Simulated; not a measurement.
Here is the system:

CrCuO2 (delafossite type, space group R-3m)

```xyz
4
Lattice="1.5064 0.8697 5.7051 -1.5064 0.8697 5.7051 0.0000 -1.7394 5.7051" Properties=species:S:1:pos:R:3 pbc="T T T"
Cu     0.0000     0.0000     0.0000
Cr     0.0000     0.0000     8.5576
O      0.0000     0.0000     1.8562
O      0.0000     0.0000    15.2591
```

Scan: atom 3 (O, nearest neighbour Cu at 1.856 Å; its periodic images, 3.0 Å or more away, move with it) is displaced along Cartesian [110], direction (0.707, 0.707, 0.000) in Cartesian axes, by s. The other atoms stay.

All values below come from PBE (plane waves to 420 eV, PAW, scalar-relativistic). k mesh 10×10×10 (Γ-centred), Fermi-Dirac smearing 0.05 eV. Energies are smeared free energies. As the smearing reaches across the gap at some points, energies and forces of such displacements shift with the k mesh and the smearing. CrCuO2 is run spin-polarised and with no Hubbard U. CrCuO2 was relaxed with its symmetry unable to fall. Relaxed CrCuO2 ends ferromagnetic. The PAW data are the program's earlier set. Other magnetic orders were not checked, so this need not be the ground state. ΔE is measured from the undisplaced structure.

The scan covers s from -0.560 to 0.560 Å in 11 points.

Question: Is this a single well or a double well?

Answer: A single well with its minimum at or next to zero displacement.

Question: Is the energy the same for displacements of ±0.560 Å, and if not, which side lies higher?

Answer: Not even: the negative side lies higher at ±0.560 Å. With its periodic images moving along, the atom's site symmetry in this cell is 3m.

Question: What force acts on the atom along the line at s = -0.560 Å?

Answer: 8.92 eV/Å.

Question: What is the energy change at s = 0.560 Å?

Answer: 1181 meV/cell.

Question: What is the force constant k = d²E/ds² of this move at s = 0?

Answer: 9.99 eV/Å².

(A displaced cell: forces are minus the slopes of the energy, force constants its curvatures, and phonons follow from these.)
